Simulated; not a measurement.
NiMo2B2 (space group Immm)

```xyz
5
Lattice="-1.5836 2.2613 3.5232 1.5836 -2.2613 3.5232 1.5836 2.2613 -3.5232" Properties=species:S:1:pos:R:3 pbc="T T T"
Ni     0.0000     0.0000     0.0000
B      0.0000     0.9201     3.5232
B      1.5836     1.3412     0.0000
Mo     0.0000     2.2613     1.4070
Mo     1.5836     0.0000     2.1162
```

The slice is a (0 -1 1) plane (indices of the conventional cell) through the point (0.300, 0.800, 0.500) (fractional), spanned by u = [011] and v = [211] in vectors of this cell: u (3.17 Å) and v (8.37 Å, at 90° to u). It covers one period; positions are fractions (u, v).

Calculation: PBEsol (plane waves to 420 eV, PAW, scalar-relativistic). k mesh 13×13×13. These are valence fields of a PAW run, semicore shells included where kept as valence: close to a nucleus they are smooth pseudo fields. NiMo2B2 is run without spin polarisation. NiMo2B2 was relaxed with its symmetry unable to fall.

**Question.** Sketch the electrostatic potential energy of an electron, from the cell's mean on this plane as a map.

**Answer.** 
```
|xxx038830xx|
|xx00699600x|
|00048998400|
|23688888863|
|56887667886|
|xx47655674x|
|xxx466664xx|
|xxx377773xx|
|xxx377773xx|
|xxx343343xx|
|x1200000021|
|7610xxxx016|
|860xxxxxx06|
|850xxxxxx05|
|960xxxxxx06|
|9820xxxx028|
|99610000169|
|88874224788|
|67887557887|
|56762xx2676|
|6661xxxx166|
|775xxxxxx57|
|776xxxxxx67|
|2341xxxx143|
|00022xx2200|
|xx00477400x|
|xxx028820xx|
|xxx018810xx|
```
Scale: ten equal steps from 6.00 (start of '0') to 14.46 (end of '9'), in the order '0123456789'. Values: electrostatic potential energy of an electron, from the cell's mean, in eV. The map has 11 points along u (one character each, u = 0 at the left) and 28 along v (v = 0 in the bottom row). Points within 0.8 Å of a nucleus are blanked (x), as the pseudised field means little there. Values under 6 eV are set to 6. The zero, the cell's mean, hangs on the PAW cores.
